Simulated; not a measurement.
A run. Input:

Input:
```yaml
crystal:
  lattice:
    - [-2.1006598535, 2.1006598535, 5.5061132377]
    - [2.1006598535, -2.1006598535, 5.5061132377]
    - [2.1006598535, 2.1006598535, -5.5061132377]
  atoms:
    - { symbol: Sr, position: [0.0, 0.0, 0.0] }
    - { symbol: Cu, position: [0.25, 0.75, 0.5] }
    - { symbol: Cu, position: [0.75, 0.25, 0.5] }
    - { symbol: As, position: [0.6292090614, 0.6292090614, 0.0] }
    - { symbol: As, position: [0.3707909386, 0.3707909386, 0.0] }
kpoints:
  mp_grid: { grid: [10, 10, 10] }
  band_path:
    path:
      - [[0.0, 0.0, 0.0], [0.0, 0.0, 0.5], [0.25, 0.25, 0.25], [0.0, 0.5, 0.0], [0.0, 0.0, 0.0], [0.5, 0.5, -0.5], [0.2863882527, 0.7136117473, -0.2863882527]]  # Γ-X-P-N-Γ-M-S
      - [[-0.2863882527, 0.2863882527, 0.2863882527], [0.0, 0.0, 0.0]]  # S_0-Γ
      - [[0.0, 0.0, 0.5], [-0.0727765054, 0.0727765054, 0.5]]  # X-R
      - [[0.5, 0.5, -0.0727765054], [0.5, 0.5, -0.5]]  # G-M
    npoints: 8
basis: { xc_grid: 2 }
hamiltonian:
  xc: pbe
  pseudopotentials: { kind: paw }
magnetization: { noncollinear: true, spin_orbit: true }
scf:
  n_extra_bands: 12
  convergence: { dr2_threshold: 0.0000000001 }
  occupations: { method: gaussian, width: 0.05 }
output: { eigenvalues: true }
```

Output (shortened):

```
basis.fft_grid_basis auto: the FFT boxes are laid along the combinations [[1, 0, 1], [0, 1, 1], [0, 0, 1]] of the cell's own vectors, 4.201, 4.201 and 6.256 Å …
Pseudopotentials: kind: paw_fr
Pseudopotential: Sr, paw_fr, valence charge 10
Pseudopotential: Cu, paw_fr, valence charge 19
Pseudopotential: As, paw_fr, valence charge 15
Functional definition: PBE
non-collinear run that drives no moment, with spin-orbit …
Crystal: 5 atoms, lattice volume = 97.189 Å³
Basis set: ecut = 420 eV, 1895 PW (Γ), FFT grids on a1+a3, a2+a3, a3, exchange–correlation on 60×60×90 points (8 copies of the dense FFT grid, shifted against one another)
Bands: 90, of which v1, the nominal top of the filled ones, is band 78 counted from 1 (77 counted from 0)
Symmetry: 16 space group operations + 16 with time reversal
k-points: 102 of 1000
Projection manifold: j_resolved (fully-relativistic pseudo-atomic orbitals)
Initial density: superposition of atomic densities (chi_scale 0.1, normalization cell, long waves kept (reshape's long-wave potential 0.00 eV rms))
Initial wavefunctions: pseudopotential atomic-orbital guess
Eigensolver: davidson
Functional: x = pbe(κ = 0.804, μ = 0.2195149727645171), c = pbe(β = 0.06672455060314922)
SCF iter   1: F=—  HF=-26515.561840 eV  |F-HF|=—  |Δ(HF+E_count)|=         —  Δρ=2.14e-1  dr2=4.30e1  dr2_m=0.00e0 (ungated)  ethr=3.10e-3  |M|=0.00e0 ∫|m|=0.00e0 μB  |m|>n=0.0e0 m-floor=0.0e0 τ_xc=0.0e0  β_m=0.30  ⟨swp⟩=8.7  Hψ=22988  notcnv=0  defer=22
all-band conjugate gradients solve this SCF's bands
preconditioner: auto → Kerker (q_TF=auto, 2.630 Å⁻¹)
spin=Noncollinear: Kerker preconditioning applied to the charge; magnetization (m_x, m_y, m_z) channels mix plain (no charge-response kernel on spin).
SCF iter   2: F=—  HF=-26512.972243 eV  |F-HF|=—  |Δ(HF+E_count)|=    2.59e0  Δρ=7.83e-2  dr2=3.56e0  dr2_m=0.00e0 (ungated)  ethr=3.10e-3  |M|=0.00e0 ∫|m|=0.00e0 μB  |m|>n=0.0e0 m-floor=0.0e0 τ_xc=0.0e0  β_m=0.27  ⟨swp⟩=3.4  Hψ=11291  notcnv=0  defer=578
SCF iter   3: F=—  HF=-26511.710054 eV  |F-HF|=—  |Δ(HF+E_count)|=    1.26e0  Δρ=2.93e-2  dr2=2.12e0  dr2_m=0.00e0 (ungated)  ethr=3.10e-3  |M|=0.00e0 ∫|m|=0.00e0 μB  |m|>n=0.0e0 m-floor=0.0e0 τ_xc=0.0e0  β_m=0.42  ⟨swp⟩=2.2  Hψ=7153  notcnv=0  defer=576
SCF iter   4: F=—  HF=-26511.171549 eV  |F-HF|=—  |Δ(HF+E_count)|=   5.39e-1  Δρ=1.75e-2  dr2=7.30e-1  dr2_m=0.00e0 (ungated)  ethr=2.72e-3  |M|=0.00e0 ∫|m|=0.00e0 μB  |m|>n=0.0e0 m-floor=0.0e0 τ_xc=0.0e0  β_m=0.57  ⟨swp⟩=3.6  Hψ=7223  notcnv=0  defer=574
SCF iter   5: F=—  HF=-26511.031057 eV  |F-HF|=—  |Δ(HF+E_count)|=   1.40e-1  Δρ=1.52e-2  dr2=1.42e-1  dr2_m=0.00e0 (ungated)  ethr=9.36e-4  |M|=0.00e0 ∫|m|=0.00e0 μB  |m|>n=0.0e0 m-floor=0.0e0 τ_xc=0.0e0  β_m=0.79  ⟨swp⟩=3.5  Hψ=7031  notcnv=0  defer=574
SCF iter   6: F=—  HF=-26511.018263 eV  |F-HF|=—  |Δ(HF+E_count)|=   1.28e-2  Δρ=6.58e-3  dr2=3.19e-2  dr2_m=0.00e0 (ungated)  ethr=1.82e-4  |M|=0.00e0 ∫|m|=0.00e0 μB  |m|>n=0.0e0 m-floor=0.0e0 τ_xc=0.0e0  β_m=0.69  ⟨swp⟩=3.4  Hψ=8681  notcnv=0  defer=576
SCF iter   7: F=—  HF=-26511.010451 eV  |F-HF|=—  |Δ(HF+E_count)|=   7.81e-3  Δρ=1.49e-3  dr2=2.61e-3  dr2_m=0.00e0 (ungated)  ethr=4.09e-5  |M|=0.00e0 ∫|m|=0.00e0 μB  |m|>n=0.0e0 m-floor=0.0e0 τ_xc=0.0e0  β_m=0.74  ⟨swp⟩=2.0  Hψ=7665  notcnv=0  defer=576
SCF iter   8: F=—  HF=-26511.010377 eV  |F-HF|=—  |Δ(HF+E_count)|=   7.40e-5  Δρ=7.84e-4  dr2=5.02e-4  dr2_m=0.00e0 (ungated)  ethr=3.35e-6  |M|=0.00e0 ∫|m|=0.00e0 μB  |m|>n=0.0e0 m-floor=0.0e0 τ_xc=0.0e0  β_m=0.87  ⟨swp⟩=2.0  Hψ=5798  notcnv=0  defer=576
SCF iter  15: F=-26511.010413 eV  HF=-26511.010413 eV  |F-HF|=1.82e-11  |Δ(HF+E_count)|=    0.00e0  Δρ=1.83e-7  dr2=7.59e-11  dr2_m=0.00e0 (ungated)  ethr=1.00e-12  |M|=0.00e0 ∫|m|=0.00e0 μB  |m|>n=0.0e0 m-floor=0.0e0 τ_xc=0.0e0  ⟨swp⟩=10.5  Hψ=14481  notcnv=0…
SCF 1 converged in 15 iterations: F = -26511.010413 eV  dr2 = 7.59e-11
NSCF: frozen V_eff on 76 k-points
SCF converged after 15 iterations
Magnetization: |M| = 0.0000 μB,  M = (+0.0000, +0.0000, +0.0000) μB
Absolute magnetization: 0.0000 μB (∫|m|)
  site 0: m = (+0.0000, +0.0000, +0.0000) μB, |m| = 0.0000 μB  (R = 1.36 Å)
  site 1: m = (+0.0000, +0.0000, +0.0000) μB, |m| = 0.0000 μB  (R = 1.03 Å)
  site 2: m = (+0.0000, +0.0000, +0.0000) μB, |m| = 0.0000 μB  (R = 1.03 Å)
  site 3: m = (+0.0000, +0.0000, +0.0000) μB, |m| = 0.0000 μB  (R = 1.03 Å)
  site 4: m = (+0.0000, +0.0000, +0.0000) μB, |m| = 0.0000 μB  (R = 1.03 Å)
Free energy (F): -26511.010413 eV
Harris-Foulkes:  -26511.010413 eV  (|F-HF|=1.82e-11)
Internal energy: -26511.007637 eV  (E = F + TS)
E sigma→0 (E₀):  -26511.009025 eV
Entropy (-TS):   -0.002776 eV (-0.555 meV/atom)
Fermi energy:    11.932240 eV
--- Per-component energies (eV) ---
  E_band       = -1388.842410
  E_kinetic    = 1051.960546
  E_local      = -15256.863762  (includes V_loc(G=0)·N_el)
  E_nonlocal   = -353.325167
  E_hartree    = 7106.594767
  E_xc         = -510.977108
  E_vxc        = -551.987349  (∫ρ·V_xc dr)
  E_paw        = -9698.669474  (= ΣΔE_a)
  E_vpaw       = -491.816889  (= ΣTr[D̂ρ^β])
  E_aug_tail   = 0.000598  (compensation charges beyond the density's cutoff)
  E_ewald      = -8849.728038
  E_smearing   = -0.002776  (= −TS)
  E_closure    = 0.000000  (closes the sum)
  Σ components = -26511.010413   (vs F -26511.010413, Δ=0.00e0)
  [band-id]    e_kinetic+e_local+e_nonlocal+2·e_hartree+e_vxc+e_vpaw+e_augmentation_tail = -1388.842489   (vs E_band -1388.842410, Δ=-7.81e-5)
--- Band table (eV; the first three rows and the last of 102) ---
  k-point 0: bands = ["-100.9011", "-100.9011", "-100.9003", "-100.9003", "-60.0413", "-60.0413", "-60.0369", "-60.0369", "-57.4484", "-57.4484", "-57.4476", "-57.4476", "-57.4458", "-57.4458", "-57.4398", "-57.4398", "-24.1157", "-24.1157", "-24.1089", "-24.1089", "-24.0525", "-24.0525", "-24.0514", "-24.0514", "-23.4531", "-23.4531", "-23.3940", "-23.3940", "-23.3810", "-23.3810", "-23.3671", "-23.3671", "-23.3610", "-23.3610", "-23.3102", "-23.3102", "-23.3092", "-23.3092", "-6.2707", "-6.2707", "-5.1576", "-5.1576", "-5.1091", "-5.1091", "-0.6119", "-0.6119", "1.7020", "1.7020", "5.9839", "5.9839", "7.8287", "7.8287", "7.8461", "7.8461", "8.1873", "8.1873", "8.2770", "8.2770", "8.4828", "8.4828", "8.6267", "8.6267", "9.0373", "9.0373", "9.1573", "9.1573", "9.2501", "9.2501", "9.6013", "9.6013", "9.8432", "9.8432", "9.9284", "9.9284", "11.8946", "11.8946", "12.0197", "12.0197", "12.5468", "12.5468", "13.7758", "13.7758", "13.9663", "13.9663", "14.1340", "14.1340", "16.1768", "16.1768", "16.2641", "16.2641"]
  k-point 1: bands = ["-100.9011", "-100.9011", "-100.9003", "-100.9003", "-60.0411", "-60.0411", "-60.0371", "-60.0371", "-57.4481", "-57.4481", "-57.4474", "-57.4474", "-57.4459", "-57.4459", "-57.4402", "-57.4402", "-24.1157", "-24.1157", "-24.1090", "-24.1090", "-24.0525", "-24.0525", "-24.0513", "-24.0513", "-23.4522", "-23.4522", "-23.3942", "-23.3942", "-23.3807", "-23.3807", "-23.3666", "-23.3666", "-23.3609", "-23.3609", "-23.3101", "-23.3101", "-23.3092", "-23.3092", "-6.2789", "-6.2789", "-5.1610", "-5.1610", "-5.1295", "-5.1295", "-0.4855", "-0.4855", "1.6798", "1.6798", "6.0947", "6.0947", "7.6645", "7.6645", "7.8649", "7.8649", "8.2142", "8.2142", "8.2940", "8.2940", "8.3573", "8.3573", "8.6288", "8.6288", "9.0001", "9.0001", "9.1433", "9.1433", "9.1969", "9.1969", "9.3494", "9.3494", "9.7863", "9.7863", "9.9505", "9.9505", "11.3005", "11.3005", "11.3831", "11.3831", "13.4632", "13.4632", "14.1083", "14.1083", "14.4324", "14.4324", "14.6740", "14.6740", "16.0241", "16.0241", "16.6636", "16.6636"]
  k-point 2: bands = ["-100.9010", "-100.9010", "-100.9004", "-100.9004", "-60.0405", "-60.0405", "-60.0377", "-60.0377", "-57.4482", "-57.4482", "-57.4463", "-57.4463", "-57.4461", "-57.4461", "-57.4411", "-57.4411", "-24.1157", "-24.1157", "-24.1091", "-24.1091", "-24.0525", "-24.0525", "-24.0513", "-24.0513", "-23.4500", "-23.4500", "-23.3945", "-23.3945", "-23.3802", "-23.3802", "-23.3660", "-23.3660", "-23.3606", "-23.3606", "-23.3095", "-23.3095", "-23.3091", "-23.3091", "-6.2989", "-6.2989", "-5.1830", "-5.1830", "-5.1598", "-5.1598", "-0.1700", "-0.1700", "1.6365", "1.6365", "6.2681", "6.2681", "7.4005", "7.4005", "7.6659", "7.6659", "7.9427", "7.9427", "8.2945", "8.2945", "8.4406", "8.4406", "8.7631", "8.7631", "8.9492", "8.9492", "9.0194", "9.0194", "9.1069", "9.1069", "9.1893", "9.1893", "9.5402", "9.5402", "9.9439", "9.9439", "10.6707", "10.6707", "10.7880", "10.7880", "14.0416", "14.0416", "14.8157", "14.8157", "14.8676", "14.8676", "15.3370", "15.3370", "16.2121", "16.2121", "16.2577", "16.2577"]
  k-point 101: bands = ["-100.9011", "-100.9011", "-100.9002", "-100.9002", "-60.0413", "-60.0413", "-60.0369", "-60.0369", "-57.4484", "-57.4484", "-57.4476", "-57.4476", "-57.4457", "-57.4457", "-57.4398", "-57.4398", "-24.1154", "-24.1154", "-24.1093", "-24.1093", "-24.0527", "-24.0527", "-24.0511", "-24.0511", "-23.4533", "-23.4533", "-23.3934", "-23.3934", "-23.3811", "-23.3811", "-23.3678", "-23.3678", "-23.3602", "-23.3602", "-23.3101", "-23.3101", "-23.3093", "-23.3093", "-6.2787", "-6.2787", "-5.1801", "-5.1801", "-5.1097", "-5.1097", "0.2986", "0.2986", "0.3691", "0.3691", "6.9896", "6.9896", "7.8537", "7.8537", "7.8922", "7.8922", "8.0917", "8.0917", "8.2757", "8.2757", "8.3540", "8.3540", "8.4897", "8.4897", "8.9150", "8.9150", "9.2485", "9.2485", "9.5940", "9.5940", "9.8109", "9.8109", "9.9264", "9.9264", "10.8515", "10.8515", "10.9057", "10.9057", "12.2849", "12.2849", "12.7067", "12.7067", "12.8272", "12.8272", "13.2300", "13.2300", "16.2493", "16.2493", "16.2804", "16.2804", "16.5036", "16.5036"]
  band table: 90 of 90 bands, residual norms ≤ 1.0e-3 eV
```

Cost: roughly 5 core-minutes on shared cores.

Space group I4/mmm. The workflow started from a Materials Project entry (that database holds measured and hypothetical structures alike); the Crystallography Open Database copy checked does not list it. Whether it is the stable phase at ambient conditions was not checked. The PBE relaxation kept the symmetry of its start; of distortions, only those at the zone centre were tested, and some modes there are weakly imaginary. No spin polarisation was allowed.

Potentials: the later of the program's two PAW sets.

The program is a plane-wave DFT code.
